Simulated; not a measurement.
# FeCo: from a starting cell to a relaxed one

The start is a generated cell, FeCo built in the CsCl structure type. The structure is fully relaxed (lattice and positions, P = 0) with PBE (plane waves to 420 eV, PAW, scalar-relativistic). The first steps use a coarse 12×12×12 k-mesh.

Input geometry:
```
CELL_PARAMETERS angstrom
      2.73417     0.00000     0.00000
      0.00000     2.73417     0.00000
      0.00000     0.00000     2.73417
ATOMIC_POSITIONS crystal
  Fe 0.00000 0.00000 0.00000
  Co 0.50000 0.50000 0.50000
```
Spin-polarised start, with parallel moments on Fe, Co.

* **Outcome**: The space group stays Pm-3m (No. 221) (the run could not lower it); the end is CsCl type, with 2 atoms in the primitive magnetic cell
* **Volume change**: +12.7 %, from 10.22 to 11.51 Å³/atom
* **Shortest distances (start → end)**: The closest pairs of elements (up to four, under 3.6 Å), start → end: Co–Fe 2.37 → 2.46 Å; Fe–Fe 2.73 → 2.85 Å; Co–Co 2.73 → 2.85 Å
* **Band gap at the end**: zero (metallic)
* **Optimiser moves**: 9

It ends as:

```cif
data_CoFe
_chemical_formula_sum 'Fe1 Co1'
_space_group_name_H-M_alt 'Pm-3m'
_space_group_IT_number 221
_space_group_name_Hall '-P 4 2 3'
_cell_length_a 2.84502
_cell_length_b 2.84502
_cell_length_c 2.84502
_cell_angle_alpha 90.000
_cell_angle_beta 90.000
_cell_angle_gamma 90.000
loop_
_atom_site_label
_atom_site_type_symbol
_atom_site_symmetry_multiplicity
_atom_site_Wyckoff_symbol
_atom_site_fract_x
_atom_site_fract_y
_atom_site_fract_z
_atom_site_occupancy
Fe1 Fe 1 a 0.00000 0.00000 0.00000 1
Co1 Co 1 b 0.50000 0.50000 0.50000 1
```

Final values are on a 16×16×16 k-mesh of the relaxed cell. Spin state reached: ferromagnetic (net 2.27 μB/atom), from parallel starting moments; other spin orders were not run from this start.

The run could not lose the symmetry of its start; a randomly shaken copy of 2 atoms returns to this structure.

All atoms sit on sites fixed by symmetry, so only the cell could relax.
